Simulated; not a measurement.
The relaxed structure here is a generated cell of TiTe2: the first start was made by placing the elements on the sites of a structure type, and the end was not matched to a known phase here, so it may be hypothetical. Known forms of TiTe2 include space group No. 164.

A relaxed structure of TiTe₂. Space group I4₁/amd (No. 141), anatase type. These are r2SCAN (plane waves to 500 eV, PAW, scalar-relativistic) values and carry that method's errors.

Space group I4₁/amd, origin choice 1 (No. 141); a = b = 5.509 Å, c = 11.268 Å, α = β = γ = 90.00°

| atom | site | symmetry | x | y | z |
|---|---|---|---|---|---|
| Ti | 4b | -4m2 | 0.0000 | 0.0000 | 0.5000 |
| Te | 8e | 2mm. | 0.0000 | 0.0000 | 0.2553 |
(The calculation used a cell of 6 atoms; values per cell refer to that cell.)

```json
{
  "volume_per_atom": "28.50 Å³",
  "density": "5.89 g/cm³",
  "band_gap": "no gap (metallic)",
  "Density of states at the Fermi level": "about 0.55 states/eV/atom (0.05 eV Fermi–Dirac broadening, 12×12×12 k-mesh)",
  "shortest_distances": "Te–Ti 2.76 Å",
  "k-mesh": "12×12×12"
}
```

No spin polarisation in the result.

The run could not lose the symmetry of its start: the end is stationary, and may be a saddle point rather than a minimum.
